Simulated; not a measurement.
Task: Each is relaxed and computed with plane-wave PAW r²SCAN. Which is the only metal?
A. ZnCu2SiTe4, I-42m (Zn on 2a, Si on 2b, Cu on 4d, Te on 8i)
B. SiC, P6_222 (Si on 3d, C on 3c)
C. CuI, P6_422 (Cu on 3c, I on 3d)
D. Ce2CuSi3, P-6m2 (Pearson symbol hP6)

Result: D, Ce2CuSi3, P-6m2 (Pearson symbol hP6). Ce2CuSi3: metal; ZnCu2SiTe4: gap 0.50 eV (indirect); CuI: gap 1.13 eV (indirect); SiC: gap 1.18 eV (indirect). The 4f shell is in the valence, and the state reached may lie above the lowest one. Typed or built starts, not in the databases checked: CuI, P6_422 (Cu on 3c, I on 3d); SiC, P6_222 (Si on 3d, C on 3c). Not the usual ambient phase: CuI, P6_422 (Cu on 3c, I on 3d); SiC, P6_222 (Si on 3d, C on 3c). Standing as an ambient phase not checked: Ce2CuSi3, P-6m2 (Pearson symbol hP6); ZnCu2SiTe4, I-42m (Zn on 2a, Si on 2b, Cu on 4d, Te on 8i). Began spin-polarised and lost the moments: CuI, P6_422 (Cu on 3c, I on 3d). Perhaps ordered models of mixed-site phases: Ce2CuSi3, P-6m2 (Pearson symbol hP6). All cells were relaxed under the symmetry of their starts (and spin orders); stability against distortions was not tested throughout. Rows with no word on spin ran without spin polarisation. No Hubbard U is applied. Scalar-relativistic: spin–orbit coupling is off unless named, which matters more the heavier the elements.

Potentials: the later of the program's two PAW sets.
